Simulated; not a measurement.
Data:

NaZnSb:
```xyz
6
Lattice="4.4222 0.0000 0.0000 0.0000 4.4222 0.0000 0.0000 0.0000 7.4389" Properties=species:S:1:pos:R:3 pbc="T T T"
Na     0.0000     2.2111     2.5516
Na     2.2111     0.0000     4.8873
Zn     2.2111     2.2111     0.0000
Zn     0.0000     0.0000     0.0000
Sb     2.2111     0.0000     1.6525
Sb     0.0000     2.2111     5.7864
```

This is the r²SCAN-relaxed structure.

Problem. All from r²SCAN in a plane-wave PAW code, unless another level is named. Estimate the electronic character.

Solution. metallic (no gap).

Problem. What about the formation energy from the elements (no fitted shifts)?

Solution. -0.41 eV/atom.

Problem. Predict the density of states at the Fermi level.

Solution. 0.05 states/eV per atom (mean over ±0.08 eV).

Space group P4/nmm. The workflow started from a Materials Project entry (that database holds measured and hypothetical structures alike); the Crystallography Open Database files this formula in space group No. 129, but the cells were not matched. Whether it is the stable phase at ambient conditions was not checked. Symmetry was held in the r²SCAN relaxation; whether a distortion lowers the energy is not shown. A small band overlap can be real or an error of a semilocal functional. The references are the lowest solids computed at this level, not always the standard phases. Scalar-relativistic: spin–orbit coupling is off unless named, which matters more the heavier the elements.

Potentials: the later of the program's two PAW sets.
